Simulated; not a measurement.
Here is the system:

TlI (CsCl type)

```
CELL_PARAMETERS angstrom
      4.13681     0.00000     0.00000
      0.00000     4.13681     0.00000
      0.00000     0.00000     4.13681
ATOMIC_POSITIONS crystal
  Tl 0.00000 0.00000 0.00000
  I  0.50000 0.50000 0.50000
```

In each cell atom 2 (I, nearest neighbour Tl at 3.583 Å; its periodic images, 4.1 Å or more away, move with it) moves by s·(-0.577, -0.577, -0.577) (towards the nearest neighbour), the rest being held.

Calculation: PBEsol (plane waves to 420 eV, PAW, scalar-relativistic). k mesh 7×7×7 (Γ-centred), Fermi-Dirac smearing 0.05 eV. The energy includes the smearing's −TS. Spin-orbit coupling is left out, though I and Tl are heavy. TlI was relaxed with its symmetry unable to fall. ΔE is measured from the undisplaced structure.

The scan covers s from -0.720 to 0.720 Å in 11 points.

Is this a single well or a double well?

A single well with its minimum at or next to zero displacement.

Is the energy the same for equal positive and negative displacements?

Even: the same for both signs. With its periodic images moving along, the atom's site symmetry in this cell is m-3m.

What is the energy change at s = 0.720 Å?

248.4 meV/cell.

What force acts on the atom along the line at s = -0.720 Å?

1.24 eV/Å.

What is the force constant k = d²E/ds² of this move at s = 0?

0.30 eV/Å².

(For displaced atoms, the force is minus the slope of the energy, and its curvature is a force constant, which sets phonon frequencies.)
